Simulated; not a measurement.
Problem. ZnCu₂SnSe₄ in space group I-42m (No. 121; Zn on 2a, Cu on 4d, Sn on 2b, Se on 8i) is relaxed with DFT-r²SCAN with PAW potentials. What lattice parameters of the conventional cell result?

Solution. a = 5.690 Å, c = 11.416 Å.

Problem. Give the free coordinates with the occupied sites.

Solution. In one choice of origin and axes:

```json
[
 {"atom": "Zn", "site": "2a", "symmetry": "-42m", "x": "0.0000", "y": "0.0000", "z": "0.0000"},
 {"atom": "Cu", "site": "4d", "symmetry": "-4..", "x": "0.0000", "y": "0.5000", "z": "0.2500"},
 {"atom": "Sn", "site": "2b", "symmetry": "-42m", "x": "0.0000", "y": "0.0000", "z": "0.5000"},
 {"atom": "Se", "site": "8i", "symmetry": "..m", "x": "0.2588", "y": "0.2588", "z": "0.3658"}
]
```

Problem. Is it a metal or does it have a gap at this level?

Solution. No gap at this level.

The workflow started from a Materials Project entry (that database holds measured and hypothetical structures alike); the Crystallography Open Database files this formula in space group No. 121, but the cells were not matched. It is not the phase usual at ambient conditions (space group No. 82). The r²SCAN relaxation kept the symmetry of its start; its stability against distortions is not shown here. The run is not spin-polarised. Spin–orbit coupling is left out wherever it is not named.

Potentials: the later of the program's two PAW sets.
